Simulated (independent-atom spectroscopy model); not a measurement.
Simulated: angle-resolved photoelectron peak ratio of a uniform film on a substrate, with effective attenuation lengths from TPP-2M inelastic mean free paths (nominal band gaps) corrected for elastic scattering by the single-scattering albedo, Dirac-Hartree-Slater cross sections, magic-angle geometry in the dipole approximation. Angles are from the surface normal. Film MoSe₂ (6.13 g/cm³) on SrTiO₃ (5.12 g/cm³), photon energy 1486.7 eV, peaks Mo 3p3/2 (film) and O 1s (substrate).

Attenuation lengths: 1.73 nm for the film peak in the film, 1.55 nm for the substrate peak in the film and 1.58 nm in the substrate.

Q: The model is R = R∞·[1 − exp(−d/(L_f cos θ))]/exp(−d/(L_s cos θ)), with L_f and L_s the lengths of the film and substrate peaks in the film, and R∞ = 0.6494 the ratio of the two bulk signals. How thick is the film?

```csv
emission angle (°),film/substrate ratio
0,10.3
10,10.8
20,12.5
30,16.5
40,25.7
45,35.4
50,53.4
55,91.8
```

A: d = 4.4 nm. At normal emission 1 − exp(−d/L_f) = 0.921 and exp(−d/L_s) = 0.0580, which gives R ≈ 10.3.
